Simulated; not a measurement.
Here is the system:

CoSi2:
```cif
data_CoSi2
_chemical_formula_sum 'Co1 Si2'
_space_group_name_H-M_alt 'P6/mmm'
_space_group_IT_number 191
_space_group_name_Hall '-P 6 2'
_cell_length_a 4.11912
_cell_length_b 4.11912
_cell_length_c 2.47782
_cell_angle_alpha 90.000
_cell_angle_beta 90.000
_cell_angle_gamma 120.000
loop_
_atom_site_label
_atom_site_type_symbol
_atom_site_symmetry_multiplicity
_atom_site_Wyckoff_symbol
_atom_site_fract_x
_atom_site_fract_y
_atom_site_fract_z
_atom_site_occupancy
Co1 Co 1 a 0.00000 0.00000 0.00000 1
Si1 Si 2 d 0.33333 0.66667 0.50000 1
```

This is the PBEsol-relaxed structure.

Q: All from PBEsol (plane waves, PAW), unless another level is named. Give the electronic character.

A: metallic (no gap).

Q: Next, the formation energy from the elements (no fitted shifts)?

A: 0.23 eV/atom.

Q: What about the density of states at the Fermi level?

A: 1.1 states/eV per atom (mean over ±0.08 eV).

A made-up cell: these elements were put on the sites of a structure type; neither database checked (COD, Materials Project) lists it. It is not the phase usual at ambient conditions (space group No. 225). Symmetry was held in the PBEsol relaxation. At this level the phase is dynamically unstable (imaginary phonons). The workflow began spin-polarised and lost its moments. The cell computed holds one magnetic atom, so no antiferromagnetic order was within reach. The references are the lowest solids computed at this level, not always the standard phases.

Potentials: the earlier of the program's two PAW sets. The files were generated under PBE; for other functionals the program regenerates the frozen cores, and for LDA and PBEsol the local potential too.
